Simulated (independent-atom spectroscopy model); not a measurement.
Ion backscattering of TbAlCu₄

Material: TbAlCu₄, density 7.784 g/cm³ (from a DFT-relaxed cell). Simulated ion backscattering from a thin film (Rutherford cross sections with L'Ecuyer screening, mean atomic weights, no energy loss or resonances); ideal resolution, and atoms about as light as the ion give no peak.

Input settings:

```yaml
task: "rbs"
elements: ["Tb", "Al", "Cu"]
counts: [1, 1, 4]
density: 7.784   # g/cm^3
ion: "He"
ion_energy: 2.3   # MeV
scattering_angle: 120   # deg
```

Conditions: 2.3 MeV ⁴He ions, scattering angle 120°.

| energy (keV) | assignment | relative intensity | kinematic factor | cross section (b/sr) |
| --- | --- | --- | --- | --- |
| 1468 | Al | 3.9 | 0.6384 | 0.287 |
| 1903 | Cu | 79.9 | 0.8276 | 1.45 |
| 2133 | Tb | 100.0 | 0.9272 | 7.27 |

**Question.** How do the shares of the listed intensity compare with the atomic fractions?

**Answer.** Tb: 54.4 % of the intensity, 16.7 % of the atoms; Cu: 43.5 % of the intensity, 66.7 % of the atoms; Al: 2.1 % of the intensity, 16.7 % of the atoms. The Rutherford cross section grows roughly as Z².
